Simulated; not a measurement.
SrZrO$_{3}$ (space group P4mm)

```
SrZrO3
1.0
    4.07338     0.00000     0.00000
    0.00000     4.07338     0.00000
    0.00000     0.00000     4.16323
Sr Zr O
1 1 3
Cartesian
  2.03669   2.03669   2.31539
  0.00000   0.00000   0.02293
  0.00000   0.00000   2.01268
  2.03669   0.00000   3.95278
  0.00000   2.03669   3.95278
```

The slice is a (001) plane (indices of the conventional cell) through the point (0.000, 0.500, 0.949) (fractional), spanned by u = [100] and v = [010] in vectors of this cell: u (4.07 Å) and v (4.07 Å, at 90° to u). It covers one period; positions are fractions (u, v).

Computed with LDA (plane waves to 420 eV, PAW, scalar-relativistic). k mesh 8×8×8. Inside the PAW spheres the values are not all-electron values, and peaks at nuclei hang on which shells count as valence. SrZrO3 is run without spin polarisation. SrZrO3 was relaxed with its symmetry unable to fall. This structure of SrZrO3 comes from the Materials Project and wasn't matched to a measured cell, so whether it has been observed is unchecked; the measured ambient cells at hand have space group No. 62.

Three fields on this plane, each scaled to ten steps between its own extremes (0 low, 9 high; the total valence density on a logarithmic scale, the potential cut 8 eV below its top; x marks points blanked near nuclei; v = 0 in the bottom row):

Map A
```
|xxxxx974100000001479xxxx|
|xxxxx963000000000369xxxx|
|xxxx97410000000001479xxx|
|xxx9752100011100012579xx|
|655432101134443110123455|
|222110012467776421001122|
|554210025799999752001245|
|xxx6311379xxxxx9731136xx|
|xxxx62149xxxxxxx94126xxx|
|xxxxx425xxxxxxxxx524xxxx|
|xxxxx525xxxxxxxxx525xxxx|
|xxxxx526xxxxxxxxx625xxxx|
|xxxxx525xxxxxxxxx525xxxx|
|xxxxx425xxxxxxxxx524xxxx|
|xxxx62149xxxxxxx94126xxx|
|xxx6311379xxxxx9731136xx|
|554210025799999752001245|
|222110012467776421001122|
|655432101134443110123455|
|xxx9752100011100012579xx|
|xxxx97410000000001479xxx|
|xxxxx963000000000369xxxx|
|xxxxx974100000001479xxxx|
|xxxxx974100000001479xxxx|
```

Map B
```
|xxxxx999988878889999xxxx|
|xxxxx899998888899998xxxx|
|xxxx78999998889999987xxx|
|xxx5689999999999999865xx|
|001356889999999998865310|
|000014689999999998641000|
|000000468889998886400000|
|xxx0001567xxxxx7651000xx|
|xxxx00035xxxxxxx53000xxx|
|xxxxx001xxxxxxxxx100xxxx|
|xxxxx000xxxxxxxxx000xxxx|
|xxxxx000xxxxxxxxx000xxxx|
|xxxxx000xxxxxxxxx000xxxx|
|xxxxx001xxxxxxxxx100xxxx|
|xxxx00035xxxxxxx53000xxx|
|xxx0001567xxxxx7651000xx|
|000000468889998886400000|
|000014689999999998641000|
|001356889999999998865310|
|xxx5689999999999999865xx|
|xxxx78999998889999987xxx|
|xxxxx899998888899998xxxx|
|xxxxx999988878889999xxxx|
|xxxxx999988777889999xxxx|
```

Map C
```
|xxxxx754210000012457xxxx|
|xxxxx753210000012357xxxx|
|xxxx86432111111123468xxx|
|xxx8754322222222234578xx|
|988764333334443333346788|
|887654434455555443445678|
|998765445677877654456789|
|xxx9765678xxxxx8765679xx|
|xxxx97678xxxxxxx87679xxx|
|xxxxx878xxxxxxxxx878xxxx|
|xxxxx988xxxxxxxxx889xxxx|
|xxxxx989xxxxxxxxx989xxxx|
|xxxxx988xxxxxxxxx889xxxx|
|xxxxx878xxxxxxxxx878xxxx|
|xxxx97678xxxxxxx87679xxx|
|xxx9765678xxxxx8765679xx|
|998765445677877654456789|
|887654434455555443445678|
|988764333334443333346788|
|xxx8754322222222234578xx|
|xxxx86432111111123468xxx|
|xxxxx753210000012357xxxx|
|xxxxx754210000012457xxxx|
|xxxxx854210000012458xxxx|
```

**Question.** Assign the maps to these fields: electron localisation function (ELF); valence electron density; electrostatic potential energy of an electron, from the cell's mean.

**Answer.** A is the electron localisation function (ELF); B is the electrostatic potential energy of an electron, from the cell's mean; C is the valence electron density.
